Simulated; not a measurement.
**BiF3-type PaTl3**

Computed with an electronic-structure code (plane waves, PAW, 420 eV cutoff): PBE+U (U_eff = 3 eV on Pa 5f), scalar-relativistic, collinear spin, 4×4×4 k-mesh, Gaussian smearing of 0.05 eV. The datasets are the program's generated set soft_2.

```
Pa Tl
1.0
     0.00000    3.88844    3.88844
     3.88844    0.00000    3.88844
     3.88844    3.88844    0.00000
Pa Tl
1 3
Direct
  0.00000 0.00000 0.00000
  0.50000 0.50000 0.50000
  0.25000 0.25000 0.25000
  0.75000 0.75000 0.75000
```

The cell came from substitution into a structure type; no database entry of this phase was matched, which doesn't show that none exists.

Starting moments: Pa 1.2 μB on each such atom, all parallel.

The open shells were started in several ways at this geometry.

(1) Which starts reach the lowest state found, and how high do the others end?
- carried from the relaxation
- from atoms, symmetry kept, no search for lower states
- from atoms, default search
- typed occupation matrices (real harmonics drawn at random), symmetry off
- from atoms, wider search

Answer:

(1) 
| start | above the lowest (meV/atom) | gap on the mesh (eV) | P (GPa) | largest spin moment (μB) | natural occupations | electrons by representation |
| --- | --- | --- | --- | --- | --- | --- |
| carried from the relaxation | 4.3 | metal | 0.5 | 1.26 | Pa1 up: 0.02 0.02 0.02 0.07 0.07 0.07 0.97; Pa1 down: 0.02 0.02 0.02 0.03 0.03 0.03 0.03 | 1.0 in A2u |
| from atoms, symmetry kept, no search for lower states | 4.3 | metal | 0.5 | 1.26 | Pa1 up: 0.02 0.02 0.02 0.07 0.07 0.07 0.97; Pa1 down: 0.02 0.02 0.02 0.03 0.03 0.03 0.03 | 1.0 in A2u |
| from atoms, default search | 4.3 | metal | 0.5 | 1.26 | Pa1 up: 0.02 0.02 0.02 0.07 0.07 0.07 0.97; Pa1 down: 0.02 0.02 0.02 0.03 0.03 0.03 0.03 | 1.0 in A2u |
| typed occupation matrices (real harmonics drawn at random), symmetry off | 0.0 | metal | 1.1 | 1.75 | Pa1 up: 0.01 0.01 0.02 0.02 0.02 0.76 0.97; Pa1 down: 0.01 0.01 0.01 0.01 0.01 0.01 0.02 | 0.8 in A2u, 0.3 in T1u, 0.7 in T2u |
| from atoms, wider search | 4.3 | metal | 0.5 | 1.26 | Pa1 up: 0.02 0.02 0.02 0.07 0.07 0.07 0.97; Pa1 down: 0.02 0.02 0.02 0.03 0.03 0.03 0.03 | 1.0 in A2u |

1 of 5 starts end within 2 meV/atom of the lowest state.

Representations are the program's labels for the first open shell's part-filled spin channel, by the site's point group or the nearest higher one; shares under 0.25 are left out.

Of the lowest state: Open d and f shells can converge to several self-consistent states; each row is the one that its run reached. Spin–orbit coupling, which matters for such heavy elements, is left out. The program flagged that the electronic state may be a saddle point and not a minimum. Site moments are of spin, integrated over atomic spheres. A U this large suits insulating oxides and halides; in metallic or weakly ionic compounds it tends to overlocalise the f shell and to swell the cell, often by several per cent. Moments, order and f weight that it makes in a metal aren't predictions. The k-mesh is coarse, so small energy differences aren't converged.

Run times: 6 of the runs behind this (inputs of 4 to 8 atoms) needed 5.2 s to 3.4 min of wall time each (median 23 s), on 2 threads (processor not recorded). The program was a development build.
